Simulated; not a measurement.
With DFT-PBE+D3(BJ) with PAW potentials, TaS2 in the trigonal phase (R3m; Ta on 3a, S on 3a, S on 3a) relaxes to a = 3.300 Å, c = 17.874 Å. Ta has 6 nearest neighbours from 2.47 Å (trigonal prismatic); S on 3a has 3 nearest neighbours from 2.47 Å (trigonal pyramidal); S on 3a has 3 nearest neighbours from 2.47 Å (trigonal pyramidal). Its formation energy from the elements is -1.10 eV/atom, with no fitted shifts.

Electronic character: metallic (no gap). Gap from PBE+D3(BJ) with spin–orbit coupling: none (metallic).

An equation-of-state fit gives a bulk modulus of 43.3 GPa. The highest mode at Γ lies at 397 cm⁻¹. Bader charges are Ta +1.75, S -0.87 e.

The first step of the workflow began from a Materials Project structure, measured or hypothetical; the Crystallography Open Database copy checked does not list it. It is not the phase usual at ambient conditions (space group No. 164). The PBE+D3(BJ) relaxation kept the symmetry of its start; of distortions, only those at the zone centre were tested. The run is not spin-polarised. With an odd number of electrons in the cell and no spin polarisation, the count alone makes it a metal. As this level gives no gap, phonon frequencies hold no LO–TO term and depend on the k-mesh and smearing (Fermi–Dirac, 0.1 eV here). The references are the lowest solids computed at this level, not always the standard phases. Scalar-relativistic: spin–orbit coupling is off unless named, which matters more the heavier the elements.

Potentials: the later of the program's two PAW sets.
